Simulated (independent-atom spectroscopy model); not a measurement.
Calculated for a thin film: kinematic factor at the mean atomic weight, Rutherford cross section in the laboratory frame with L'Ecuyer screening, area = atoms × cross section. Energy loss, isotope splitting and nuclear resonances are left out, resolution is ideal, and atoms about as light as the ion give no peak. Conditions: 2 MeV ⁴He ions, scattering angle 170°.

Q: Which composition gives this spectrum?

| energy (keV) | relative intensity |
| --- | --- |
| 1131 | 10.9 |
| 1525 | 22.5 |
| 1787 | 100.0 |

In this model the signal per atom, relative to the largest, is 0.0547 for the peak at 1131, 0.225 for the peak at 1525, 1.00 for the peak at 1787.

A. PrSi₂Ni₂
B. PrSi₂Ni
C. PrSi₂Ni₉
D. Pr₆Si₃Ni₂

A: B. Assignments: 1131 Si, 1525 Ni, 1787 Pr. Intensity over signal per atom gives Si 10.9/0.0547 ≈ 200, Ni 22.5/0.225 ≈ 100, Pr 100.0/1.00 ≈ 100, in the ratio 2 : 1 : 1.
